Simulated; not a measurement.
LaN (rock salt, Fm-3m) at seven volumes, DFT-PBE with PAW potentials, scaled uniformly. One row is withheld.

```tsv
V (Å³/atom)	P (GPa)
17.037	13.73
17.599	8.54
18.161	?
18.722	0.00
19.284	-3.39
19.846	-6.33
20.407	-8.83
```

Question: Fit the shown pressures and predict the withheld one.

Answer: P = (3/2)B₀(x^(7/2) − x^(5/2))[1 + (3/4)(B′ − 4)(x − 1)] with x = (V₀/V)^(2/3). Least squares on the six rows gives V₀ = 18.725 Å³/atom, B₀ = 121 GPa, B′ = 3.85. At V = 18.161, x = 1.0206 and P = 3.92 GPa. The run itself gave 3.96 GPa.

The workflow started from an entry of the Crystallography Open Database (COD). Its standing as an ambient phase is unchecked. The cell was relaxed with PBE under the symmetry of its start; whether a distortion lowers the energy is not shown. Spin–orbit coupling is left out wherever it is not named.

Potentials: the later of the program's two PAW sets.
